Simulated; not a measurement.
A starting guess for WC:

```yaml
crystal:
  lattice:
    - [2.92148, 0.00000, 0.00000]
    - [0.00000, 2.92148, 0.00000]
    - [0.00000, 0.00000, 2.92148]
  atoms:
    - { symbol: W, position: [0.00000, 0.00000, 0.00000] }
    - { symbol: C, position: [0.50000, 0.50000, 0.50000] }
```

Question: What pressure does DFT-r²SCAN with PAW potentials find here?

Answer: -52.1 GPa.

Question: Cell and atoms are relaxed under the start's symmetry. What changes?

Answer: The volume shrinks by 19.6 % and the energy changes by -483 meV/atom; space group Pm-3m. Structure at the end of this first relaxation, on a coarse k-mesh:
```yaml
crystal:
  lattice:
    - [2.71672, 0.00000, 0.00000]
    - [0.00000, 2.71672, 0.00000]
    - [0.00000, 0.00000, 2.71672]
  atoms:
    - { symbol: W, position: [0.00000, 0.00000, 0.00000] }
    - { symbol: C, position: [0.50000, 0.50000, 0.50000] }
```

A made-up cell: these elements were put on the sites of a structure type; neither database checked (COD, Materials Project) lists it. It is not the phase usual at ambient conditions (space group No. 187). The cell was relaxed with r²SCAN under the symmetry of its start; whether a distortion lowers the energy is not shown. No spin polarisation was allowed. Spin–orbit coupling is left out wherever it is not named.

Potentials: the later of the program's two PAW sets.
